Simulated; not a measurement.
Settings compared: Ba₃CdN

Run with:

```bash
dft run input.yaml --threads 1 --pin off --max-ram 2560MiB --backend cpu --events-out ev --progress --plain --runs-dir out
```

Input:

```yaml
crystal:
  lattice:
    - [5.157739, 0.0, 0.0]
    - [0.0, 5.157739, 0.0]
    - [0.0, 0.0, 5.157739]
  atoms:
    - { symbol: Cd, position: [0.0, 0.0, 0.0] }
    - { symbol: Ba, position: [0.0, 0.5, 0.5] }
    - { symbol: Ba, position: [0.5, 0.0, 0.5] }
    - { symbol: Ba, position: [0.5, 0.5, 0.0] }
    - { symbol: "N", position: [0.5, 0.5, 0.5] }
  symmetry: { tolerance: 0.0003 }
kpoints:
  mp_grid: { grid: [4, 4, 4], shift: [0, 0, 0] }
magnetization:
  spin_polarized: false
scf:
  occupations: { method: fermi_dirac }
hamiltonian:
  pseudopotentials: { kind: paw }
  xc: pbe
basis:
  ecutwfc: 420
output:
  forces: true
  stress: true
  eigenvalues: true
```

Origin of the cell: a known structure type with other elements, at an estimated volume, so it need not be a known compound.

The smearing width isn't typed, so it takes its default of 0.1 eV.

Output of this run (shortened):

```
SCF iter   1: F=—  HF=-26487.525570 eV  Δρ=1.91e-3  dr2=4.00e-3
SCF iter   2: F=—  HF=-26487.526710 eV  Δρ=1.11e-3  dr2=1.52e-3
SCF iter   3: F=—  HF=-26487.527292 eV  Δρ=3.19e-4  dr2=1.61e-4
SCF iter   4: F=—  HF=-26487.527330 eV  Δρ=1.12e-4  dr2=2.93e-5
SCF iter   5: F=—  HF=-26487.527427 eV  Δρ=3.31e-5  dr2=1.44e-6
SCF iter   6: F=—  HF=-26487.527427 eV  Δρ=1.36e-5  dr2=3.44e-7
SCF iter   7: F=-26487.527427 eV  HF=-26487.527427 eV  Δρ=2.49e-6  dr2=1.16e-8
SCF 1 converged in 7 iterations: F = -26487.527427 eV  dr2 = 1.16e-8
SCF converged after 7 iterations
Free energy (F): -26487.527427 eV
Harris-Foulkes:  -26487.527427 eV  (|F-HF|=1.02e-10)
Internal energy: -26487.374516 eV  (E = F + TS)
E sigma→0 (E₀):  -26487.450971 eV
Entropy (-TS):   -0.152911 eV (-30.582 meV/atom)
Fermi energy:    11.260287 eV
--- Per-component energies (eV) ---
  E_band       = -491.348708
  E_kinetic    = 1155.867793
  E_local      = -4800.510384  (includes V_loc(G=0)·N_el)
  E_nonlocal   = 250.704213
  E_hartree    = 2140.312749
  E_xc         = -748.029677
  E_vxc        = -714.549240  (∫ρ·V_xc dr)
  E_paw        = -19886.496773  (= ΣΔE_a)
  E_vpaw       = -663.483583  (= ΣTr[D̂ρ^β])
  E_aug_tail   = 0.000098  (compensation charges beyond the density's cutoff)
  E_ewald      = -4599.222535
  E_smearing   = -0.152911  (= −TS)
  Σ components = -26487.527427   (vs F -26487.527427, Δ=0.00e0)
--- Forces (eV/Å), atoms counted from 1 ---
  atom   1  Cd    -0.000000    -0.000000    -0.000000
  atom   2  Ba     0.000000     0.000000     0.000000
  atom   3  Ba     0.000000    -0.000000     0.000000
  atom   4  Ba     0.000000    -0.000000     0.000000
  atom   5  N      0.000000     0.000000     0.000000
  max |Σ_I F_I| component: 0.0 eV/Å
--- Stress (GPa, compression-positive) ---
       11.699376       0.000000      -0.000000
       -0.000000      11.699376       0.000000
        0.000000       0.000000      11.699376
  P = ⅓ Tr σ = 11.6994 GPa (116.994 kbar)
```

The same input was run again with these changes:

1. `scf.occupations.method` fermi_dirac → gaussian; `scf.occupations.width` default → 0.005; `basis.ecutwfc` 420 → "600 eV"; `scf.lower_state_search` default → standard
2. `kpoints.mp_grid.grid` [4, 4, 4] → [2, 2, 2]
3. `scf.occupations.method` fermi_dirac → tetrahedron; `accuracy` default → low
4. `total_charge` default → 10; `scf.max_iter` default → 60

| run | end | SCF iterations | P (GPa) | max force component (eV/Å) | moment (μB) | ΔE(σ→0) (meV/atom) |
| --- | --- | --- | --- | --- | --- | --- |
| base | converged | 7 | 11.70 | 0.000 | – | 0 |
| 1 | converged | 8 | 11.53 | 0.000 | – | -2.48 |
| 2 | converged | 7 | 12.90 | 0.000 | – | 37.21 |
| 3 | converged | 8 | 11.69 | 0.000 | – | 0.59 |
| 4 | converged | 16 | – | 0.000 | – | – |

Energies are compared only where functional, datasets, charge and starting cell are the same.

Not properties of the system: run 2 (too coarse or loose: `kpoints.mp_grid.grid` = [2, 2, 2]), run 4 (a charge that the system can't hold).

Caveats of the base run: no moments, though an odd count or open d shells may carry them; the k mesh is coarse if the cell is a metal.

Run 3: forces and stress under tetrahedra may miss the slope of the energy.
Run 4: charged cell with a uniform background, whose pressure depends on convention.

Time of the base run: 3.5 s on 1 thread of Arm Neoverse V1, with other jobs on the host, peak memory 0.38 GiB, from the program's own first density.
